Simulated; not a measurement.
A starting guess for WC:

```xyz
4
Lattice="1.6372 -4.3264 0.0000 1.6372 4.3264 0.0000 0.0000 0.0000 3.2265" Properties=species:S:1:pos:R:3 pbc="T T T"
C      1.6372    -0.5538     2.4199
C      1.6372     0.5538     0.8066
W      1.6372    -3.0696     2.4199
W      1.6372     3.0696     0.8066
```

### Question
What pressure and largest force component does the unnamed program at the PBE level (PAW) find here?

### Answer
-29.2 GPa and 1.55 eV/Å.

### Question
Cell and atoms are relaxed under the start's symmetry. What changes?

### Answer
The volume shrinks by 8.1 % and the energy changes by -832 meV/atom; space group Cmcm. Structure at the end of this first relaxation, on a coarse k-mesh:
```xyz
4
Lattice="1.4110 -3.8628 0.0000 1.4110 3.8628 0.0000 0.0000 0.0000 3.8542" Properties=species:S:1:pos:R:3 pbc="T T T"
C      1.4110    -0.7809     2.8907
C      1.4110     0.7809     0.9636
W      1.4110    -2.9553     2.8907
W      1.4110     2.9553     0.9636
```

A made-up cell: these elements were put on the sites of a structure type; neither database checked (COD, Materials Project) lists it. It is not the phase usual at ambient conditions (space group No. 187). The cell was relaxed with PBE under the symmetry of its start; whether a distortion lowers the energy is not shown. The run is not spin-polarised. Spin–orbit coupling is left out wherever it is not named.

Potentials: the later of the program's two PAW sets.
